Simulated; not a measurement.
What settings do to one calculation: H started on an O site next to a Ba vacancy in cubic perovskite BaZrO3, 9 atoms, charge +1

unnamed code (PAW, plane waves), atoms fixed. The base input:

```yaml
crystal:
  lattice:
    - [8.361961, 0.000000, 0.000000]
    - [0.000000, 4.180980, 0.000000]
    - [0.000000, 0.000000, 4.180980]
  atoms:
    - { symbol: Ba, position: [0.005429, 0.017784, 0.998966] }
    - { symbol: Zr, position: [0.249630, 0.520863, 0.502477], spin: 0.667 }
    - { symbol: Zr, position: [0.755458, 0.487963, 0.525485], spin: 0.667 }
    - { symbol: O, position: [0.259738, 0.523434, 0.977760] }
    - { symbol: O, position: [0.748568, 0.541229, 0.014373] }
    - { symbol: O, position: [0.000437, 0.471197, 0.517883] }
    - { symbol: O, position: [0.244422, 0.040364, 0.494618] }
    - { symbol: O, position: [0.748901, 0.973401, 0.525833] }
    - { symbol: H, position: [0.500953, 0.501359, 0.481657], spin: 0.667 }
  symmetry: { detect: false }
kpoints:
  mp_grid: { grid: [1, 1, 1], shift: [0.25, 0.25, 0.25] }
hamiltonian:
  xc: pbesol
total_charge: 1
magnetization:
  spin_polarized: true
scf:
  occupations: { method: fermi_dirac, width: 0.01 }
output:
  forces: true
  eigenvalues: true
  populations: true
  charged_corrections: { epsilon: 40 }
```

Command:

```sh
dft run in.yaml --threads 2 --pin off --max-ram 20900MiB --runs-dir r --events-out ev --progress --plain
```

It converged in 19 iterations and 2.5 s of wall time on 2 threads of an EPYC 7R13 processor, on a host shared with other runs; peak host memory 0.6 GiB; largest force component 1.21 eV/Å. The cutoff was the default, 420 eV. The base isn't a converged reference: it has few k points, and its atoms are unrelaxed. Each run below changes the keys shown and caps the iterations.

```csv
run,changed,ending,iterations,free energy less the base (meV per atom),rms change of forces (eV/Å),change of pressure (GPa),"wall time (s, shared host)"
1,"mixing beta 0.01, xc_grid 2 (2 is the default), max_iter 80",converged,21,0.0,0.000,–,2.5 CPU
2,"n_extra_bands 0, xc revpbe, max_iter 70",refused,–,–,–,–,–
3,"initial_magnetization 8, occupations gaussian, max_iter 80",converged,15,0.0,0.001,–,2.6 CPU
4,"n_extra_bands 4, ecutrho_ratio 3, max_iter 60",converged,22,0.1,0.000,–,2.3 CPU
5,"xc lda, max_iter 100",converged,19,other zero,0.105,–,2.5 CPU
7,"mixing algorithm msr1, dr2_threshold 1e-09, max_iter 60",converged,22,0.0,0.000,–,2.6 CPU
8,"xc_grid 3 (2 is the default), max_iter 70",converged,19,0.0,0.000,–,2.7 CPU
10,"xc_grid 3 (2 is the default), dispersion rvv10, xc lda, max_iter 60",refused,–,–,–,–,–
```

«Other zero»: another functional, charge or dispersion term moves the zero of energy, so the difference says nothing of accuracy.

Runs with exact exchange count the iterations of all their loops.

Runs lost to time or memory, or doubtful for a known weakness of the program, are left out.

Question: Which changes leave the result alone, and which of the same physical model moves the forces most?

Answer: The forces move by under 0.002 eV/Å in runs 1, 3, 4, 7, 8. Among the runs with the same functional, charge and dispersion term, none moves them by over 0.01 eV/Å.

Question: Why did some runs give no result?

Answer: - run 2: inconsistent input (scf.n_extra_bands): n_bands = 32 cannot host the net starting moment |Σ_I m_I| = 2.0010 μB: with N_el = 64 the majority spin channel must hold (N_el + |M|)/2 = 33.0005 electrons at no more than one per band — at least 34 bands (32 bands …
- run 10: inconsistent input (hamiltonian.dispersion, hamiltonian.xc): `dispersion: rvv10` has no canonical (b, C) pairing for the chosen semilocal exchange/correlation — only rPW86-x + PBE96-c (the original rVV10) and r²SCAN are tabulated
